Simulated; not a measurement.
Hf3N4 in space group I-43d (No. 220; Hf on 12a, N on 16c) at seven volumes, r²SCAN in a plane-wave PAW code, atoms relaxed in a fixed cubic cell at each. One row is withheld.

| V (Å³/atom) | P (GPa) | gap on the k-mesh (eV) |
|---|---|---|
| 9.810 | 28.11 | 1.49 |
| 10.133 | 16.74 | 1.42 |
| 10.457 | 7.41 | 1.37 |
| 10.780 | -0.03 | 1.36 |
| 11.104 | ? | ? |
| 11.427 | -9.54 | 1.50 |
| 11.750 | -12.07 | 1.66 |

Problem. Fit the shown pressures and predict the withheld one.

Solution. P = (3/2)B₀(x^(7/2) − x^(5/2))[1 + (3/4)(B′ − 4)(x − 1)] with x = (V₀/V)^(2/3). Least squares on the six rows gives V₀ = 10.789 Å³/atom, B₀ = 205 GPa, B′ = 8.03. At V = 11.104, x = 0.9810 and P = -5.25 GPa. The run itself gave -5.53 GPa.

Problem. Do the same for the gap.

Solution. A parabola in y = ln(V/V₀) gives E_g = 1.37 + (1.1)y + (26)y² eV; at y = 0.0288 that is 1.42 eV. The run gave 1.40 eV.

Symmetry was held in the r²SCAN relaxation. No spin polarisation was allowed. Spin–orbit coupling is left out wherever it is not named.

Potentials: the later of the program's two PAW sets.
